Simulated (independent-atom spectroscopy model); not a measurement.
X-ray reflectivity of Zr / NiO / Al₂O₃

Simulated: specular X-ray reflectivity by Parratt recursion with Névot-Croce roughness and Henke factors; no beam divergence or background; θ is the grazing angle of incidence, not 2θ. Photon energy 10000 eV; layers from the top.

| layer | density (g/cm³) | thickness (nm) | roughness of its top (nm) |
| --- | --- | --- | --- |
| Zr | 6.2 | 1.73 | 0.58 |
| NiO | 6.14 | 4.85 | 0.58 |
| Al₂O₃ | 3.95 | substrate | 0.82 |

(θ (°), log₁₀ R): (0.100, -0.02), (0.150, -0.03), (0.200, -0.06), (0.250, -0.38), (0.300, -0.71), (0.350, -1.01), (0.400, -1.33), (0.450, -1.68), (0.500, -2.06), (0.550, -2.48), (0.600, -2.87), (0.650, -3.09), (0.700, -3.13), (0.750, -3.13), (0.800, -3.19), (0.850, -3.29), (0.900, -3.45), (0.950, -3.66), (1.000, -3.91), (1.050, -4.18), (1.100, -4.43), (1.150, -4.57), (1.200, -4.62), (1.250, -4.64), (1.300, -4.68), (1.350, -4.76), (1.400, -4.88), (1.450, -5.03), (1.500, -5.20), (1.550, -5.38), (1.600, -5.54), (1.650, -5.66), (1.700, -5.75), (1.750, -5.83), (1.800, -5.91), (1.850, -6.01), (1.900, -6.12), (1.950, -6.25), (2.000, -6.39), (2.050, -6.54), (2.100, -6.69), (2.150, -6.84), (2.200, -6.97), (2.250, -7.11), (2.300, -7.24), (2.350, -7.38), (2.400, -7.52), (2.450, -7.67), (2.500, -7.83), (2.550, -7.99), (2.600, -8.16), (2.650, -8.33), (2.700, -8.50), (2.750, -8.67), (2.800, -8.84)

The reflectivity stays below one half from 0.25° on. Away from its ends the grid shows no minima deeper than 0.02 in log₁₀ R, and log₁₀ R is -8.8 at 2.8°.
